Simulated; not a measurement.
Input file for the program:

Input:
```yaml
crystal:
  lattice:
    - [1.53636, -4.6716, 0.0]
    - [1.53636, 4.6716, 0.0]
    - [0.0, 0.0, 3.85594]
  atoms:
    - { symbol: Al, position: [0.639, 0.361, 0.25] }
    - { symbol: Ir, position: [0.918, 0.082, 0.25] }
    - { symbol: Al, position: [0.361, 0.639, 0.75] }
    - { symbol: Ir, position: [0.082, 0.918, 0.75] }
kpoints:
  mp_grid: { grid: [11, 11, 9] }
basis: { xc_grid: 2 }
hamiltonian:
  xc: pbesol
  pseudopotentials: { kind: paw }
scf:
  occupations: { method: gaussian, width: 0.1 }
relax:
  f_tol: 0.02
  max_steps: 150
  cell: {}
output: { eigenvalues: true }
```

Output (shortened):

```
Pseudopotential: Al, paw, valence charge 3
Pseudopotential: Ir, paw, valence charge 17
Functional definition: PBEsol
Crystal: 4 atoms, lattice volume = 55.350 Å³
Basis set: ecut = 420 eV, 1079 PW (Γ), exchange–correlation on 72×72×54 points (8 copies of the dense FFT grid, shifted against one another)
Bands: 24, of which v1, the nominal top of the filled ones, is band 20 counted from 1 (19 counted from 0)
Symmetry: 8 space group operations
Space group: Cmcm (ITA 63), of the structure as read, at distance tolerance 3.8e-5 Å
k-points: 180 of 1089
SCF 1 converged in 6 iterations: F = -24648.218522 eV  dr2 = 4.26e-9
relax step   1: F+E_penalty+E_count = -24648.21852218 eV  Δ(F+E_penalty+E_count) = +0.000e0 eV  max|allowed force component| = 3.347e0 eV/Å  Δτ_max = 0.0000 Å  P = +23.120 GPa  Ω = 55.350 Å³  (6 SCF iters, dr2 threshold 1.00e-7 eV, accepted)
Crystal: 4 atoms, lattice volume = 58.166 Å³
Basis set: ecut = 420 eV, 1131 PW (Γ), exchange–correlation on 72×72×54 points (8 copies of the dense FFT grid, shifted against one another)
SCF 2 converged in 6 iterations: F = -24649.081516 eV  dr2 = 4.74e-8
relax step   2: F+E_penalty+E_count = -24649.08151634 eV  Δ(F+E_penalty+E_count) = -8.630e-1 eV  max|allowed force component| = 5.102e-1 eV/Å  Δτ_max = 0.0758 Å  P = +1.681 GPa  Ω = 58.166 Å³  energy of the carried Pulay correction = -1.099e-3 eV  (6 SCF …
Crystal: 4 atoms, lattice volume = 57.172 Å³
Basis set: ecut = 420 eV, 1103 PW (Γ), exchange–correlation on 72×72×54 points (8 copies of the dense FFT grid, shifted against one another)
SCF 3 converged in 6 iterations: F = -24649.261828 eV  dr2 = 2.74e-9
relax step   3: F+E_penalty+E_count = -24649.26182830 eV  Δ(F+E_penalty+E_count) = -1.803e-1 eV  max|allowed force component| = 1.793e-2 eV/Å  Δτ_max = 0.0283 Å  P = +2.301 GPa  Ω = 57.172 Å³  energy of the carried Pulay correction = -7.171e-4 eV  (6 SCF …
Crystal: 4 atoms, lattice volume = 57.358 Å³
Basis set: ecut = 420 eV, 1113 PW (Γ), exchange–correlation on 72×72×54 points (8 copies of the dense FFT grid, shifted against one another)
SCF 4 converged in 6 iterations: F = -24649.272851 eV  dr2 = 6.86e-10
relax step   4: F+E_penalty+E_count = -24649.27285115 eV  Δ(F+E_penalty+E_count) = -1.102e-2 eV  max|allowed force component| = 3.488e-2 eV/Å  Δτ_max = 0.0064 Å  P = +1.100 GPa  Ω = 57.358 Å³  energy of the carried Pulay correction = -7.887e-4 eV  (6 SCF …
Crystal: 4 atoms, lattice volume = 57.641 Å³
SCF 5 converged in 6 iterations: F = -24649.273909 eV  dr2 = 4.26e-11
relax step   5: F+E_penalty+E_count = -24649.27390922 eV  Δ(F+E_penalty+E_count) = -1.058e-3 eV  max|allowed force component| = 1.106e-2 eV/Å  Δτ_max = 0.0028 Å  P = +0.054 GPa  Ω = 57.641 Å³  energy of the carried Pulay correction = -8.978e-4 eV  (6 SCF …
Crystal: 4 atoms, lattice volume = 57.661 Å³
SCF 6 converged in 6 iterations: F = -24649.273926 eV  dr2 = 1.64e-12
relax step   6: F+E_penalty+E_count = -24649.27392603 eV  Δ(F+E_penalty+E_count) = -1.682e-5 eV  max|allowed force component| = 4.397e-3 eV/Å  Δτ_max = 0.0009 Å  P = -0.017 GPa  Ω = 57.661 Å³  energy of the carried Pulay correction = -9.057e-4 eV  (6 SCF …
Crystal: 4 atoms, lattice volume = 57.661 Å³
Basis set: ecut = 420 eV, 1113 PW (Γ), exchange–correlation on 72×72×60 points (8 copies of the dense FFT grid, shifted against one another)
SCF 7 converged in 6 iterations: F = -24649.277418 eV  dr2 = 1.14e-12
relax step   7: F+E_penalty+E_count = -24649.27741760 eV  Δ(F+E_penalty+E_count) = -3.492e-3 eV  max|allowed force component| = 4.160e-3 eV/Å  Δτ_max = 0.0000 Å  P = +0.097 GPa  Ω = 57.661 Å³  stress off target by 2.85e-1 GPa  SCF on the basis re-selected at …
Crystal: 4 atoms, lattice volume = 57.683 Å³
SCF 8 converged in 6 iterations: F = -24649.277465 eV  dr2 = 7.60e-12
relax step   8: F+E_penalty+E_count = -24649.27746524 eV  Δ(F+E_penalty+E_count) = -4.764e-5 eV  max|allowed force component| = 5.990e-4 eV/Å  Δτ_max = 0.0015 Å  P = +0.001 GPa  Ω = 57.683 Å³  energy of the carried Pulay correction = -7.825e-6 eV  (6 SCF …
Crystal: 4 atoms, lattice volume = 57.683 Å³
SCF 9 converged in 8 iterations: F = -24649.277474 eV  dr2 = 4.89e-16
relax step   9: F+E_penalty+E_count = -24649.27747426 eV  Δ(F+E_penalty+E_count) = -9.019e-6 eV  max|allowed force component| = 5.962e-4 eV/Å  Δτ_max = 0.0000 Å  P = +0.000 GPa  Ω = 57.683 Å³  stress off target by 2.23e-2 GPa  SCF on the basis re-selected at …
SCF converged after 8 iterations
Stability not checked: this state was not tested for a lower state beside it, because too few of the mixer's solves of this state at the end of the SCF gave a …
Free energy (F): -24649.277474 eV
Harris-Foulkes:  -24649.277474 eV  (|F-HF|=3.64e-12)
Internal energy: -24649.266230 eV  (E = F + TS)
E sigma→0 (E₀):  -24649.271852 eV
Entropy (-TS):   -0.011244 eV (-2.811 meV/atom)
Fermi energy:    16.312393 eV
--- Per-component energies (eV) ---
  E_band       = -375.455486
  E_kinetic    = 1302.499436
  E_local      = -3660.235009  (includes V_loc(G=0)·N_el)
  E_nonlocal   = 174.167609
  E_hartree    = 1474.120557
  E_xc         = -614.721979
  E_vxc        = -661.540014  (∫ρ·V_xc dr)
  E_paw        = -19088.477120  (= ΣΔE_a)
  E_vpaw       = -478.588739  (= ΣTr[D̂ρ^β])
  E_aug_tail   = 0.000116  (compensation charges beyond the density's cutoff)
  E_ewald      = -4237.188687
  E_core_change = 0.568848  (= ΣΔE_core)
  E_smearing   = -0.011244  (= −TS)
  E_closure    = 0.000000  (closes the sum)
  Σ components = -24649.277474   (vs F -24649.277474, Δ=0.00e0)
--- Forces (eV/Å), atoms counted from 1 ---
  atom   1  Al     0.00000000    -0.00007091     0.00000000
  atom   2  Ir     0.00000000     0.00059623     0.00000000
  atom   3  Al     0.00000000     0.00007091     0.00000000
  atom   4  Ir     0.00000000    -0.00059623     0.00000000
  max |Σ_I F_I| component: 1.08e-19 eV/Å
--- Stress (GPa, compression-positive) ---
        0.003178       0.000000       0.000000
        0.000000      -0.022315       0.000000
        0.000000       0.000000       0.020339
  P = ⅓ Tr σ = 0.0004 GPa (0.004 kbar)
--- Band table (eV; the first three rows and the last of 180) ---
  k-point 0: bands = ["-75.1075", "-75.0848", "-32.2088", "-32.0869", "-31.9632", "-31.9363", "-31.8540", "-31.8153", "5.6062", "9.3300", "11.5885", "11.8842", "11.8924", "12.9233", "14.7534", "14.8118", "15.3182", "15.4740", "15.6561", "16.0234", "16.3926", …
  k-point 1: bands = ["-75.1068", "-75.0855", "-32.2075", "-32.0949", "-31.9583", "-31.9349", "-31.8528", "-31.8165", "5.7352", "9.3785", "11.6075", "11.7180", "11.9497", "12.8666", "14.3803", "14.7378", "15.1965", "15.4826", "15.7602", "16.1185", "16.2211", …
  k-point 2: bands = ["-75.1049", "-75.0875", "-32.2033", "-32.1146", "-31.9476", "-31.9315", "-31.8495", "-31.8199", "6.1159", "9.4492", "11.2593", "11.6386", "12.1174", "12.7155", "13.8320", "14.6044", "14.9607", "15.5380", "15.7286", "15.9779", "16.2795", …
  k-point 179: bands = ["-75.0981", "-75.0942", "-32.1846", "-32.1656", "-31.9260", "-31.9245", "-31.8381", "-31.8312", "8.7798", "9.1895", "9.8316", "10.2011", "12.4092", "12.4988", "13.0569", "13.5145", "14.6816", "14.7671", "16.0007", "16.1131", "16.1434", …
--- Relaxed structure (7 steps of the walk, 7 accepted, 2 SCFs on fresh bases) ---
  F+E_penalty+E_count = -24649.27747426 eV   max|allowed force component| = 5.962e-4 eV/Å   (the final SCF, on the basis selected at the relaxed cell)
  cell:  # Å, volume = 57.6827 Å³
    - [1.432503466746606, -4.774793711100388, 0.0]
    - [1.432503466746606, 4.774793711100388, 0.0]
    - [0.0, 0.0, 4.216628891045937]
  atoms:
    - { symbol: Al, position: [0.6471342343433631, 0.35286576565663685, 0.24999999999999997] }
    - { symbol: Ir, position: [0.9104152670536273, 0.08958473294637292, 0.24999999999999997] }
    - { symbol: Al, position: [0.35286576565663685, 0.6471342343433631, 0.75] }
    - { symbol: Ir, position: [0.08958473294637292, 0.9104152670536273, 0.75] }
```

Cost: roughly 80 core-seconds on shared cores.

The start of the workflow was typed in or built on a structure type; neither database checked (COD, Materials Project) lists it. Whether it is the stable phase at ambient conditions was not checked. The PBEsol relaxation kept the symmetry of its start; its stability against distortions is not shown here. No spin polarisation was allowed. Scalar-relativistic: spin–orbit coupling is off unless named, which matters more the heavier the elements.

Potentials: the later of the program's two PAW sets.

The program is a plane-wave DFT code.
